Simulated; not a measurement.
Phonons of a relaxed structure of Zr by density-functional perturbation theory (low response-accuracy setting, no LO–TO term) at Γ and zone-boundary points with q components 0 or ½ of the primitive reciprocal vectors. All values below come from r2SCAN (plane waves to 500 eV, PAW, scalar-relativistic). Γ-centred k-mesh 16×16×10, Fermi–Dirac smearing 0.05 eV. The values are rounded to 5 cm⁻¹; in metals and narrow-gap cells they move by 10 % and more with mesh and smearing.

```xyz
2
Lattice="3.2459 0.0000 0.0000 -1.6229 2.8110 0.0000 0.0000 0.0000 5.1512" Properties=species:S:1:pos:R:3 pbc="T T T"
Zr     1.6229     0.9370     3.8634
Zr     0.0000     1.8740     1.2878
```

Space group P6₃/mmc (No. 194), hcp (Mg type).

Question: Are there soft modes? Where, and how strong?

Answer: No instability shows at these points (nothing beyond 15i cm⁻¹, the threshold used here). Other wavevectors were not sampled, so this does not prove stability.

Question: Give the phonon wavenumbers.

Answer: 
```json
[
 {"q": "Γ", "wavenumbers (cm⁻¹; i marks imaginary)": "0 (×3), 90 (×2), 145"},
 {"q": "M (½, 0, 0)", "wavenumbers (cm⁻¹; i marks imaginary)": "75, 85, 160 (×2), 180, 185"},
 {"q": "A (0, 0, ½)", "wavenumbers (cm⁻¹; i marks imaginary)": "60 (×4), 135 (×2)"},
 {"q": "L (½, 0, ½)", "wavenumbers (cm⁻¹; i marks imaginary)": "130 (×4), 200 (×2)"}
]
```

No spin polarisation in the result.
